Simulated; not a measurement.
Relaxed KNbO3 (cubic perovskite):

```yaml
crystal:
  lattice:
    - [3.99620, 0.00000, 0.00000]
    - [0.00000, 3.99620, 0.00000]
    - [0.00000, 0.00000, 3.99620]
  atoms:
    - { symbol: K, position: [0.00000, 0.00000, 0.00000] }
    - { symbol: Nb, position: [0.50000, 0.50000, 0.50000] }
    - { symbol: O, position: [0.00000, 0.50000, 0.50000] }
    - { symbol: O, position: [0.50000, 0.50000, 0.00000] }
    - { symbol: O, position: [0.50000, 0.00000, 0.50000] }
```

Calculation: r2SCAN (plane waves to 500 eV, PAW, scalar-relativistic). k mesh 7×7×7 (Γ-centred), Fermi-Dirac smearing 0.05 eV. KNbO3 is run without spin polarisation. KNbO3 was relaxed with its symmetry unable to fall. This is a high-temperature form of KNbO3.

One atom of the cell was then moved (with its periodic images), all else fixed, and the forces (eV/Å) came out as:

```csv
atom,Fx,Fy,Fz
K1,-0.103,-0.074,0.000
Nb2,0.231,0.096,0.000
O3,1.348,0.652,0.000
O4,-0.730,0.104,0.000
O5,-0.746,-0.777,0.000
```

Task: Which atom was moved, and by which vector (Å)?

Result: O3, by (-0.14, -0.14, 0.00), 0.20 Å in all.

(For displaced atoms, the force is minus the slope of the energy, and its curvature is a force constant, which sets phonon frequencies.)
